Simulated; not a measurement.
A starting guess for MoRu:

```xyz
2
Lattice="2.7136 0.0000 0.0000 0.0000 2.7136 0.0000 0.0000 0.0000 3.7608" Properties=species:S:1:pos:R:3 pbc="T T T"
Ru     0.0000     0.0000     0.0000
Mo     1.3568     1.3568     1.8804
```

Question: What pressure does r²SCAN (plane waves, PAW) find here?

Answer: 17.0 GPa.

Question: Cell and atoms are relaxed under the start's symmetry. What changes?

Answer: The volume grows by 5.2 % and the energy changes by -37 meV/atom; space group P4/mmm. Structure at the end of this first relaxation, on a coarse k-mesh:
```xyz
2
Lattice="2.7622 0.0000 0.0000 0.0000 2.7622 0.0000 0.0000 0.0000 3.8198" Properties=species:S:1:pos:R:3 pbc="T T T"
Ru     0.0000     0.0000     0.0000
Mo     1.3811     1.3811     1.9099
```

The start of the workflow was typed in or built on a structure type; neither database checked (COD, Materials Project) lists it. Its standing as an ambient phase is unchecked. Symmetry was held in the r²SCAN relaxation; its stability against distortions is not shown here. The run is not spin-polarised.

Potentials: the earlier of the program's two PAW sets. The files were generated under PBE; for other functionals the program regenerates the frozen cores, and for LDA and PBEsol the local potential too.
